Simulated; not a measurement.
YN:
```
YN
1.0
    0.00000     2.45311     2.45311
    2.45311     0.00000     2.45311
    2.45311     2.45311     0.00000
Y N
1 1
Direct
  0.00000   0.00000   0.00000
  0.50000   0.50000   0.50000
```

Relaxed with PBE. Special points in fractions of this cell's reciprocal vectors: Γ (0.000, 0.000, 0.000); X (0.500, 0.000, 0.500); U (0.625, 0.250, 0.625); K (0.375, 0.375, 0.750); L (0.500, 0.500, 0.500); W (0.500, 0.250, 0.750).

**Question.** List the band energies nearest the valence-band maximum at these points for DFT-PBE with PAW potentials.

**Answer.** In eV from the valence-band maximum; about four levels below and three above (degenerate sets whole), none deeper than 8.9 eV; points with the same levels are listed once.

```json
[
 {"k": "Γ", "below": "0.00 0.00 0.00", "above": "3.13 3.13 3.13"},
 {"k": "X", "below": "-1.52 -0.40 -0.40", "above": "0.21 6.79 7.12"},
 {"k": "U", "below": "-2.18 -1.60 -1.30", "above": "2.45 6.20 6.98"},
 {"k": "L", "below": "-4.04 -2.22 -2.22", "above": "5.64 6.31 6.31"},
 {"k": "W", "below": "-2.13 -1.55 -1.55", "above": "3.98 3.98 7.21"}
]
```

Space group Fm-3m (rock salt). The cell was relaxed with PBE under the symmetry of its start. No spin polarisation was allowed. Spin–orbit coupling is left out wherever it is not named.

Potentials: the earlier of the program's two PAW sets.
